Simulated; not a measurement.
The slice is one period of a {100} plane through atoms; its size isn't given.

All values below come from PBE (plane waves to 420 eV, PAW, scalar-relativistic). Near the nuclei the fields are pseudised (PAW); where an atom keeps semicore shells as valence, they peak there.

```
|7799999887776666677788999997|
|8999999877766666667778999999|
|9999998877666666666778899999|
|9999988776655555556677889999|
|9999887766555545555667788999|
|9998877665544444445566778899|
|8888776654443333344456677888|
|8877766544333222333445667778|
|7777665443322222223344566777|
|7776655433221111122334556677|
|7766554432211000112234455667|
|6666554332110000011233455666|
|6666554322100000001223455666|
|6666544322100000001223445666|
|6666554322100000001223455666|
|6666554332110000011233455666|
|7766554432211000112234455667|
|7776655433221111122334556677|
|7777665443322222223344566777|
|8877766544333222333445667778|
|8888776654443333344456677888|
|9998877665544444445566778899|
|9999887766555545555667788999|
|9999988776655555556677889999|
|9999998877666666666778899999|
|8999999877766666667778999999|
|7799999887776666677788999997|
|6789999887776666677788999987|
```
Scale: ten equal steps from -1.41 (start of '0') to -0.17 (end of '9'), in the order '0123456789'. Values: log₁₀ of the valence density in e/Å³. The map has 28 points along u (one character each, u = 0 at the left) and 28 along v (v = 0 in the bottom row). The scale is logarithmic, as a density can span decades between atoms and voids.

```
|xxxx+#@@@@%#*****#%@@@@#+xxx|
|xxx-*%@@@%%#**+**#%%@@@%*-xx|
|xx-+*%%@%%#**+++**#%%@%%*+-x|
|++**#%%%##*++===++*##%%%#**+|
|##%%%%##**+===-===+**##%%%%#|
|@@@%%##*+==-------==+*##%%@@|
|@@@@%#*+=--:::::::--=+*#%@@@|
|@@@%#*+=-::.......::-=+*#%@@|
|@@%%#*=-:...     ...:-=*#%%@|
|%%%#*+=-:.         .:-=+*#%%|
|###*+=-:..         ..:-=+*##|
|#***+=-:.           .:-=+***|
|***++=-:.           .:-=++**|
|**++=--:.           .:--=++*|
|***++=-:.           .:-=++**|
|#***+=-:.           .:-=+***|
|###*+=-:..         ..:-=+*##|
|%%%#*+=-:.         .:-=+*#%%|
|@@%%#*=-:...     ...:-=*#%%@|
|@@@%#*+=-::.......::-=+*#%@@|
|@@@@%#*+=--:::::::--=+*#%@@@|
|@@@%%##*+==-------==+*##%%@@|
|##%%%%##**+===-===+**##%%%%#|
|++**#%%%##*++===++*##%%%#**+|
|xx-+*%%@%%#**+++**#%%@%%*+-x|
|xxx-*%@@@%%#**+**#%%@@@%*-xx|
|xxxx+#@@@@%#*****#%@@@@#+xxx|
|xxxx+#@@@@%##***##%@@@@#+xxx|
```
Scale: ten equal steps from 0.02 (start of ' ') to 0.75 (end of '@'), in the order ' .:-=+*#%@'. Values: electron localisation function (ELF). The map has 28 points along u (one character each, u = 0 at the left) and 28 along v (v = 0 in the bottom row). Points within 0.4 Å of a nucleus are blanked (x), as the pseudised field means little there.

Q: Which relaxed crystal do these maps come from?
A) hypothetical PbTe (zinc blende)
B) BAs (zinc blende)
C) GaN (zinc blende)

A: B, BAs (zinc blende). Atoms on the slice: B at (0.00, 0.00)

All were relaxed with their symmetry unable to fall. PbTe was placed on the zincblende prototype; in this space group it isn't among the measured cells at hand, so it is a hypothetical phase, unless it forms under other conditions; the measured ambient cells at hand have space group No. 225. Spin-orbit coupling is left out.
